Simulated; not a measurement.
SiO2 in space group I4/mmm (No. 139; Si on 8h, O on 8f, O on 8i) at seven volumes, the unnamed program at the r²SCAN level (PAW), shape and atoms relaxed at each. One row is withheld.

| V (Å³/atom) | P (GPa) |
|---|---|
| 15.854 | 14.74 |
| 16.376 | 9.32 |
| 16.899 | 4.39 |
| 17.422 | -0.01 |
| 17.944 | ? |
| 18.467 | -7.32 |
| 18.990 | -10.32 |

Question: Fit the shown pressures and predict the withheld one.

Answer: Third-order Birch–Murnaghan: P = (3/2)B₀(x^(7/2) − x^(5/2))[1 + (3/4)(B′ − 4)(x − 1)] with x = (V₀/V)^(2/3). Least squares on the six rows gives V₀ = 17.425 Å³/atom, B₀ = 136.7 GPa, B′ = 2.91. At V = 17.944, x = 0.9806 and P = -3.84 GPa. The run itself gave -3.90 GPa.

The workflow started from a Materials Project entry (that database holds measured and hypothetical structures alike); the Crystallography Open Database copy checked does not list it. It is not the phase usual at ambient conditions (space group No. 92, 152, 154). The cell was relaxed with r²SCAN under the symmetry of its start. At this level the phase is dynamically unstable (imaginary phonons).

Potentials: the earlier of the program's two PAW sets. The files were generated under PBE; for other functionals the program regenerates the frozen cores, and for LDA and PBEsol the local potential too.
